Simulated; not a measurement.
Gd2In:
```
CELL_PARAMETERS angstrom
      5.43903     0.00000     0.00000
     -2.71952     4.71034     0.00000
      0.00000     0.00000     6.76125
ATOMIC_POSITIONS crystal
  In 0.33333 0.66667 0.25000
  In 0.66667 0.33333 0.75000
  Gd 0.33333 0.66667 0.75000
  Gd 0.66667 0.33333 0.25000
  Gd 0.00000 0.00000 0.00000
  Gd 0.00000 0.00000 0.50000
```
Starting moments (μB, in the order of the atoms In In Gd Gd Gd Gd): -0.3 -0.3 7.6 7.6 8.0 8.0.

Relaxed with r²SCAN. Special points in fractions of this cell's reciprocal vectors: Γ (0.000, 0.000, 0.000); M (0.500, 0.000, 0.000); K (0.333, 0.333, 0.000); A (0.000, 0.000, 0.500); L (0.500, 0.000, 0.500); H (0.333, 0.333, 0.500).

Problem. List the band energies nearest the Fermi level at these points for DFT-r²SCAN with PAW potentials.

Solution. In eV from the Fermi level; about four levels below and three above (degenerate sets whole), none deeper than 8.9 eV; points with the same levels are listed once.

| k | below | above |
|---|---|---|
| Γ ↑ | -0.64 -0.64 -0.42 -0.42 | 2.03 2.29 2.29 |
| M ↑ | -0.92 -0.82 -0.37 -0.03 | 0.37 0.46 1.10 |
| K ↑ | -1.00 -0.81 -0.81 -0.10 | 0.27 0.27 0.37 |
| A ↑ | -0.29 -0.29 -0.29 -0.29 | 0.99 0.99 3.29 3.29 3.29 3.29 |
| L ↑ | -0.19 -0.19 -0.04 -0.04 | 1.13 1.13 1.86 1.86 |
| H ↑ | -2.22 -2.22 -0.90 -0.90 | 0.10 0.10 0.21 0.21 |
| Γ ↓ | -1.65 -1.64 -1.64 -0.21 -0.21 | 0.27 0.73 0.73 |
| M ↓ | -0.45 -0.37 -0.35 -0.16 | 0.18 1.33 1.46 |
| K ↓ | -1.42 -1.42 -0.33 -0.33 | 0.30 0.84 0.91 |
| A ↓ | -1.16 -1.16 -1.16 -1.16 -0.97 -0.97 | 1.38 1.38 1.38 1.38 |
| L ↓ | -0.51 -0.51 -0.36 -0.36 | 1.20 1.20 1.32 1.32 |
| H ↓ | -1.08 -1.08 -0.57 -0.57 | 1.39 1.39 1.46 1.46 |

Space group P6_3/mmc. The workflow started from an entry of the Crystallography Open Database (COD). Its standing as an ambient phase is unchecked. The r²SCAN relaxation kept the symmetry of its start; its stability against distortions is not shown here. The final state is ferromagnetic, the only order run, not a proven ground state. Caveat: open 4f shells can settle in a state that is not the lowest. Other orbital occupations within this spin state were not tried. No Hubbard U is applied. Scalar-relativistic: spin–orbit coupling is off unless named, which matters more the heavier the elements.

Potentials: the later of the program's two PAW sets.
